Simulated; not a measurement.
Ir:
```
Ir
1.0
    2.54110     0.00000     0.00000
    0.00000     2.54110     0.00000
    0.00000     0.00000     2.54110
Ir
1
Direct
  0.00000   0.00000   0.00000
```

Relaxed with PBEsol. Special points in fractions of this cell's reciprocal vectors: Γ (0.000, 0.000, 0.000); X (0.000, 0.500, 0.000); M (0.500, 0.500, 0.000); R (0.500, 0.500, 0.500).

**Question.** List the band energies nearest the Fermi level at these points for PBEsol in a plane-wave PAW code.

**Answer.** In eV from the Fermi level; about four levels below and three above (degenerate sets whole), none deeper than 8.9 eV; … stands for higher levels left out; points with the same levels are listed once.

| k | below | above |
|---|---|---|
| Γ | -6.21 -6.21 | 1.41 1.41 1.41 … |
| X | -5.46 -1.51 -1.51 -1.05 | 1.70 … |
| M | -6.70 -4.88 -0.95 -0.95 | 3.58 … |
| R | -5.40 -5.40 -5.40 | 3.78 3.78 … |

Space group Pm-3m (simple cubic). The cell is a constructed one: a structure type filled with these elements; neither database checked (COD, Materials Project) lists it. It is not the phase usual at ambient conditions (space group No. 225). Symmetry was held in the PBEsol relaxation; whether a distortion lowers the energy is not shown. The run is not spin-polarised. Spin–orbit coupling is left out wherever it is not named.

Potentials: the earlier of the program's two PAW sets. The files were generated under PBE; for other functionals the program regenerates the frozen cores, and for LDA and PBEsol the local potential too.
